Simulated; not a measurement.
YN (rock salt)

```
CELL_PARAMETERS angstrom
      0.00000     2.42807     2.42807
      2.42807     0.00000     2.42807
      2.42807     2.42807     0.00000
ATOMIC_POSITIONS crystal
  N  0.00000 0.00000 0.00000
  Y  0.50000 0.50000 0.50000
```

In this cell atom 2 (Y, nearest neighbour N at 2.428 Å; its periodic images, 3.4 Å or more away, move with it) is moved by s along Cartesian [110], unit vector (0.707, 0.707, 0.000); all other atoms and the cell stay fixed.

Computed with PBEsol (plane waves to 420 eV, PAW, scalar-relativistic). k mesh 9×9×9 (Γ-centred), Fermi-Dirac smearing 0.05 eV. E stands for the smeared free energy. YN is run without spin polarisation. YN was relaxed with its symmetry unable to fall. ΔE is measured from the undisplaced structure.

```tsv
s (Å)	ΔE (meV/cell)
-0.730	withheld
-0.584	796
-0.438	369
-0.292	126
-0.146	21
0.000	0
0.146	21
0.292	126
0.438	369
0.584	796
0.730	withheld
```

**Question.** Fit an even polynomial form (powers 2, 4, 6) to the given rows and predict ΔE at s = 0.730.

**Answer.** Least squares on the 9 given rows: ΔE = (987.2)·s² + (6103)·s⁴ + (-6318)·s⁶, in meV/cell with s in Å; root-mean-square residual 1.5 meV/cell. At 0.730 the fit gives 1303 meV/cell; the calculation gives 1445 meV/cell, so the extrapolation is off by -142 (-9.8 %). The quadratic term alone would give 526 meV/cell.

(For displaced atoms, the force is minus the slope of the energy, and its curvature is a force constant, which sets phonon frequencies.)
